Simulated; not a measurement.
VO$_{2}$:
Space group P4₂/mnm (No. 136); a = b = 4.536 Å, c = 2.803 Å, α = β = γ = 90.00°

| atom | site | symmetry | x | y | z |
|---|---|---|---|---|---|
| V | 2a | m.mm | 0.0000 | 0.0000 | 0.0000 |
| O | 4f | m.2m | 0.2990 | 0.2990 | 0.0000 |
The run is spin-polarised.

Relaxed at zero pressure with plane-wave PAW PBEsol.

Q: The volume is raised by 6 % and shape and atoms relax at that volume. What pressure results, and how do the axes share the change?

A: -12.5 GPa; a 2.2 %, b 2.2 %, c 1.5 %; the energy rises by 24 meV/atom.

Q: Give the new structure.

A: 
Space group P4₂/mnm (No. 136); a = b = 4.6341 Å, c = 2.8465 Å, α = β = γ = 90.00°

| atom | site | symmetry | x | y | z |
|---|---|---|---|---|---|
| V | 2a | m.mm | 0.0000 | 0.0000 | 0.0000 |
| O | 4f | m.2m | 0.3019 | 0.3019 | 0.0000 |

The phase is kept; no other phase was compared at this pressure.

Space group P4_2/mnm (rutile). This is a known high-temperature phase of the composition, computed here at zero pressure and temperature. The cell was relaxed with PBEsol under the symmetry of its start; whether a distortion lowers the energy is not shown. Spin order of the final state: ferromagnetic, chosen from 5 collinear starts compared on coarse meshes (ties went to the first, and starts can fall back to one state), not a proven ground state. No Hubbard U is applied.

Potentials: the later of the program's two PAW sets.
